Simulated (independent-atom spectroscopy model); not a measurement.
Model calculation of the refractive index n = 1 − δ + i β from Henke atomic scattering factors, independent atoms; the tables cover 30 eV to 30 keV.

The intended calculation: Li₄Ti₃V₃Sn₂O₁₆, density 4.4 g/cm³, photon energy 17479.3 eV.

Task: This was typed. What does the program do?

```yaml
formula: Li4Ti3V3Sn2O16
density: -4.4   # g/cm3
photon_energy: 17479.3   # eV
```

Result: It refuses the input: density must be positive. The density has a minus sign. The sound input gives δ = 2.748e-06 and β = 4.322e-08.
